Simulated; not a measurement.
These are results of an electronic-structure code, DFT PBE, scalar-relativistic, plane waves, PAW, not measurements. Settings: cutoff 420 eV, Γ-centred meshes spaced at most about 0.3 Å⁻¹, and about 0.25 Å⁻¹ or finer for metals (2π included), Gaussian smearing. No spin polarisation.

Temperature and zero-point effects are left out.

Two relaxed structures of Be5Ir:

A.

Space group P-62m (No. 189). a = 4.196 Å, b = 4.196 Å, c = 3.544 Å, α = 90.00°, β = 90.00°, γ = 120.00°
```csv
atom,site,symmetry,x,y,z
Be,2d,-6..,0.6667,0.3333,0.5000
Be,3f,m2m,0.0000,0.6065,0.0000
Ir,1b,-62m,0.0000,0.0000,0.5000
```

B.

Space group P6/mmm (No. 191). a = 4.199 Å, b = 4.199 Å, c = 3.460 Å, α = 90.00°, β = 90.00°, γ = 120.00°
```tsv
atom	site	symmetry	x	y	z
Be	2c	-6m2	0.3333	0.6667	0.0000
Be	3g	mmm	0.5000	0.0000	0.5000
Ir	1a	6/mmm	0.0000	0.0000	0.0000
```

Problem. Which would you expect to be lower, and how large is the difference?

Solution. A is lower, by 25 meV/atom. A has Be and Ir ordered on hcp sites, space group P-62m (No. 189), 9.0 Å³/atom and no gap on its mesh; B has the CaCu5 type, space group P6/mmm (No. 191), 8.8 Å³/atom and no gap. Counting all near atoms (those within 1.25 times the shortest distance at each site; a plus sign parts nearer from farther groups; a slash parts the counts of unlike sites), A has Be 10/6+6, Ir 12 and B has Be 8/6+6, Ir 6+12. In A, Be on a site of symmetry -6 is surrounded by 6 Be at 2.19 Å, 3 Be at 2.42 Å and 3 Ir at 2.42 Å; around Be on a site of symmetry m2m lie 8 Be at 2.19–2.24 Å and 2 Ir at 2.42 Å; Ir is surrounded by 12 Be at 2.42 Å. In B, around Be on a site of symmetry -6m2 lie 6 Be at 2.11 Å, 3 Ir at 2.42 Å and 3 Be at 2.42 Å; around Be on a site of symmetry mmm lie 8 Be at 2.10–2.11 Å and 4 Ir at 2.72 Å; Ir has 6 Be at 2.42 Å and 12 Be at 2.72 Å. Origin: A, invented, then shaken at random and relaxed again; B, invented. Shaken at random and relaxed again, B falls into A, 25 meV/atom lower, so it is a saddle point or a shallow minimum. Checks on A: no imaginary mode at Γ (other wave vectors untested).

The k mesh leaves some 4 meV/atom of noise in the energy of each metallic cell. Spin–orbit coupling, which can matter for Ir, is left out. Cells without such a test can be saddle points.
